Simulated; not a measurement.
Input:

Input:
```yaml
crystal:
  lattice:
    - [-2.8069844735, 2.8069844735, 5.632717025]
    - [2.8069844735, -2.8069844735, 5.632717025]
    - [2.8069844735, 2.8069844735, -5.632717025]
  atoms:
    - { symbol: Y, position: [0.7530057105, 0.7530057105, 0.0] }
    - { symbol: Y, position: [0.2469942895, 0.2469942895, 0.0] }
    - { symbol: Y, position: [0.0, 0.5, 0.5] }
    - { symbol: Y, position: [0.5, 0.0, 0.5] }
    - { symbol: Si, position: [0.0, 0.0, 0.0] }
    - { symbol: S, position: [0.5, 0.5, 0.0] }
    - { symbol: S, position: [0.25, 0.75, 0.5] }
    - { symbol: S, position: [0.75, 0.25, 0.5] }
kpoints:
  mp_grid: { grid: [10, 10, 10] }
  band_path:
    path:
      - [[0.0, 0.0, 0.0], [0.0, 0.0, 0.5], [0.25, 0.25, 0.25], [0.0, 0.5, 0.0], [0.0, 0.0, 0.0], [0.5, 0.5, -0.5], [0.3120846392, 0.6879153608, -0.3120846392]]  # Γ-X-P-N-Γ-M-S
      - [[-0.3120846392, 0.3120846392, 0.3120846392], [0.0, 0.0, 0.0]]  # S_0-Γ
      - [[0.0, 0.0, 0.5], [-0.1241692785, 0.1241692785, 0.5]]  # X-R
      - [[0.5, 0.5, -0.1241692785], [0.5, 0.5, -0.5]]  # G-M
    npoints: 12
hamiltonian:
  xc: r2scan
  pseudopotentials: { paw: { folder: ./paw }, kind: paw }
scf:
  n_extra_bands: 16
  convergence: { dr2_threshold: 0.0000000001 }
  occupations: { method: gaussian, width: 0.05 }
checkpoint: { write: metal.run }
output:
  forces: true
  stress: true
  eigenvalues: true
  cutoff_correction: 700 eV
  dos:
    e_range: [-15.0, 12.0]
    de: 0.05
    nscf_kmesh: { grid: [16, 16, 16] }
    projected: { site_lists: { cell: [S, Si, Y] } }
```

Output (shortened):

```
Pseudopotential: Y, paw, valence charge 11
Pseudopotential: Si, paw, valence charge 4
Pseudopotential: S, paw, valence charge 6
Functional definition: r2SCAN
Crystal: 8 atoms, lattice volume = 177.524 Å³
Basis set: ecut = 500 eV, 4493 PW (Γ), exchange–correlation on 216×216×216 points (64 copies of the dense FFT grid, shifted against one another)
Bands: 49, of which v1, the nominal top of the filled ones, is band 33 counted from 1 (32 counted from 0)
Symmetry: 16 space group operations
Space group: I4/mmm (ITA 139), of the structure as read, at distance tolerance 5.6e-5 Å
k-points: 102 of 1000
SCF iter   1: F=—  HF=-18813.075478 eV  |F-HF|=—  |Δ(HF+E_count)|=         —  Δρ=3.76e-2  dr2=8.55e0  dr2_τ=7.91e-2  ethr=3.10e-3  ⟨swp⟩=6.5  Hψ=21553  notcnv=0  defer=49
preconditioner: auto → Kerker (q_TF=auto, 2.314 Å⁻¹)
SCF iter   2: F=—  HF=-18812.268110 eV  |F-HF|=—  |Δ(HF+E_count)|=   8.07e-1  Δρ=2.38e-2  dr2=3.88e0  dr2_τ=2.02e-2  ethr=3.10e-3  ⟨swp⟩=2.9  Hψ=8096  notcnv=0  defer=977
SCF iter   3: F=—  HF=-18811.509776 eV  |F-HF|=—  |Δ(HF+E_count)|=   7.58e-1  Δρ=5.88e-3  dr2=1.02e-1  dr2_τ=7.10e-3  ethr=3.10e-3  ⟨swp⟩=3.0  Hψ=7872  notcnv=0  defer=995
SCF iter   4: F=—  HF=-18811.532343 eV  |F-HF|=—  |Δ(HF+E_count)|=   2.26e-2  Δρ=2.46e-3  dr2=2.01e-2  dr2_τ=1.27e-3  ethr=1.54e-4  ⟨swp⟩=3.0  Hψ=8913  notcnv=0  defer=996
SCF iter   5: F=—  HF=-18811.534282 eV  |F-HF|=—  |Δ(HF+E_count)|=   1.94e-3  Δρ=4.27e-4  dr2=5.22e-4  dr2_τ=4.19e-5  ethr=3.04e-5  ⟨swp⟩=2.0  Hψ=6254  notcnv=0  defer=996
SCF iter   6: F=—  HF=-18811.534567 eV  |F-HF|=—  |Δ(HF+E_count)|=   2.86e-4  Δρ=1.26e-4  dr2=3.49e-5  dr2_τ=1.59e-6  ethr=7.92e-7  ⟨swp⟩=2.0  Hψ=6906  notcnv=0  defer=996
SCF iter   7: F=—  HF=-18811.534594 eV  |F-HF|=—  |Δ(HF+E_count)|=   2.65e-5  Δρ=2.41e-5  dr2=1.78e-6  dr2_τ=1.35e-7  ethr=5.29e-8  ⟨swp⟩=2.0  Hψ=5715  notcnv=0  defer=996
SCF iter   8: F=—  HF=-18811.534560 eV  |F-HF|=—  |Δ(HF+E_count)|=   3.42e-5  Δρ=6.33e-6  dr2=1.11e-7  dr2_τ=7.25e-9  ethr=2.70e-9  ⟨swp⟩=2.0  Hψ=7054  notcnv=0  defer=996
SCF iter  11: F=-18811.534560 eV  HF=-18811.534560 eV  |F-HF|=3.64e-12  |Δ(HF+E_count)|=  3.20e-10  Δρ=1.16e-7  dr2=3.39e-11  dr2_τ=3.43e-12  ethr=1.00e-12  ⟨swp⟩=13.8  Hψ=29049  notcnv=0
SCF 1 converged in 11 iterations: F = -18811.534560 eV  dr2 = 3.39e-11
NSCF: frozen V_eff on 112 k-points
NSCF: frozen V_eff on 349 k-points
SCF converged after 11 iterations
Free energy (F): -18811.534560 eV
Harris-Foulkes:  -18811.534560 eV  (|F-HF|=3.64e-12)
Internal energy: -18811.530785 eV  (E = F + TS)
E sigma→0 (E₀):  -18811.532672 eV
Entropy (-TS):   -0.003775 eV (-0.472 meV/atom)
Estimated correction to a cutoff of 700 eV: -0.009104 eV
Fermi energy:    11.245090 eV
--- Per-component energies (eV) ---
  E_band       = -414.198308
  E_kinetic    = 1629.975407
  E_local      = -2526.916613  (includes V_loc(G=0)·N_el)
  E_nonlocal   = 228.202383
  E_hartree    = 802.111148
  E_xc         = -1008.845899
  E_vxc        = -1248.912327  (∫ρ·V_xc dr)
  E_paw        = -13695.763372  (= ΣΔE_a)
  E_vpaw       = -165.181269  (= ΣTr[D̂ρ^β])
  E_aug_tail   = 0.000033  (compensation charges beyond the density's cutoff)
  E_vtau       = 64.411817  (kinetic-family band-sum trace: ∫τ·v_τ [+ j·A + Jᵃ·Aᵃ] dr)
  E_ewald      = -4239.272328
  E_core_change = -1.021543  (= ΣΔE_core)
  E_smearing   = -0.003775  (= −TS)
  E_closure    = 0.000000  (closes the sum)
  Σ components = -18811.534560   (vs F -18811.534560, Δ=0.00e0)
  [band-id]    e_kinetic+e_local+e_nonlocal+2·e_hartree+e_vxc+e_vpaw+e_augmentation_tail+e_vtau = -414.198274   (vs E_band -414.198308, Δ=3.45e-5)
--- Forces (eV/Å), atoms counted from 1 ---
  atom   1  Y      0.00000000     0.00000000    -0.00016017
  atom   2  Y      0.00000000     0.00000000     0.00016017
  atom   3  Y      0.00000000     0.00000000     0.00000000
  atom   4  Y      0.00000000     0.00000000     0.00000000
  atom   5  Si     0.00000000     0.00000000     0.00000000
  atom   6  S      0.00000000     0.00000000     0.00000000
  atom   7  S      0.00000000     0.00000000     0.00000000
  atom   8  S      0.00000000     0.00000000     0.00000000
  max |Σ_I F_I| component: 5.42e-18 eV/Å
--- Stress (GPa, compression-positive) ---
       -0.000741       0.000000       0.000000
        0.000000      -0.000741       0.000000
        0.000000       0.000000      -0.000286
  P = ⅓ Tr σ = -0.0006 GPa (-0.006 kbar)
--- Band table (eV; the first three rows and the last of 102) ---
  k-point 0: bands = ["-33.8086", "-33.7940", "-33.4860", "-33.4723", "-13.2909", "-13.2909", "-13.2000", "-13.1769", "-13.1769", "-13.1312", "-12.9631", "-12.9631", "-12.9530", "-12.8964", "-12.7384", "-12.7384", "-4.1598", "-3.6164", "-3.5405", "3.0285", …
  k-point 1: bands = ["-33.8079", "-33.7947", "-33.4853", "-33.4730", "-13.3030", "-13.2774", "-13.1947", "-13.1943", "-13.1741", "-13.1410", "-12.9643", "-12.9521", "-12.9479", "-12.8997", "-12.7509", "-12.7344", "-4.1012", "-3.5797", "-3.5122", "3.0918", …
  k-point 2: bands = ["-33.8059", "-33.7964", "-33.4837", "-33.4747", "-13.3331", "-13.2420", "-13.2407", "-13.1786", "-13.1668", "-13.1655", "-12.9719", "-12.9364", "-12.9242", "-12.9093", "-12.7798", "-12.7229", "-3.9423", "-3.4845", "-3.4378", "3.2655", …
  k-point 101: bands = ["-33.8080", "-33.7941", "-33.4865", "-33.4724", "-13.3040", "-13.3040", "-13.1710", "-13.1710", "-13.1581", "-13.1175", "-12.9808", "-12.9534", "-12.9534", "-12.9296", "-12.7402", "-12.7402", "-3.8367", "-3.7535", "-3.7126", "2.8707", …
```

Cost: very roughly 5 core-minutes on shared cores.

The first step of the workflow began from a Materials Project structure, measured or hypothetical; the Crystallography Open Database copy checked does not list it. Whether it is the stable phase at ambient conditions was not checked. The cell was relaxed with r²SCAN under the symmetry of its start; whether a distortion lowers the energy is not shown. No spin polarisation was allowed. Spin–orbit coupling is left out wherever it is not named.

Potentials: the earlier of the program's two PAW sets. The files were generated under PBE; for other functionals the program regenerates the frozen cores, and for LDA and PBEsol the local potential too.

The program is a plane-wave DFT code.
